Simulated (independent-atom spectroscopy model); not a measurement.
# Lu₃Ge₄: ion backscattering

Material: Lu₃Ge₄, density 9.387 g/cm³ (from a DFT-relaxed cell). Calculated for a thin film: kinematic factor at the mean atomic weight, Rutherford cross section in the laboratory frame with L'Ecuyer screening, area = atoms × cross section. Energy loss, isotope splitting and nuclear resonances are left out, resolution is ideal, and atoms about as light as the ion give no peak.

Conditions: 2 MeV ⁷Li ions, scattering angle 170°.

```tsv
energy (keV)	assignment	relative intensity	kinematic factor	cross section (b/sr)
1361	Ge	27.1	0.6807	2.95
1706	Lu	100.0	0.8528	14.5
```
